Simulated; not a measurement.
A starting guess for Mg$_{2}$Sn:

```yaml
crystal:
  lattice:
    - [0.00000, 3.53339, 3.53339]
    - [3.53339, 0.00000, 3.53339]
    - [3.53339, 3.53339, 0.00000]
  atoms:
    - { symbol: Sn, position: [0.00000, 0.00000, 0.00000] }
    - { symbol: Mg, position: [0.25000, 0.25000, 0.25000] }
    - { symbol: Mg, position: [0.75000, 0.75000, 0.75000] }
```

Problem. What pressure does DFT-PBEsol with PAW potentials find here?

Solution. -4.5 GPa.

Problem. Cell and atoms are relaxed under the start's symmetry. What changes?

Solution. The volume shrinks by 13.0 % and the energy changes by -61 meV/atom; space group Fm-3m. Structure at the end of this first relaxation, on a coarse k-mesh:
```yaml
crystal:
  lattice:
    - [0.00000, 3.37293, 3.37293]
    - [3.37293, 0.00000, 3.37293]
    - [3.37293, 3.37293, 0.00000]
  atoms:
    - { symbol: Sn, position: [0.00000, 0.00000, 0.00000] }
    - { symbol: Mg, position: [0.25000, 0.25000, 0.25000] }
    - { symbol: Mg, position: [0.75000, 0.75000, 0.75000] }
```

Symmetry was held in the PBEsol relaxation. Spin–orbit coupling is left out wherever it is not named.

Potentials: the later of the program's two PAW sets.
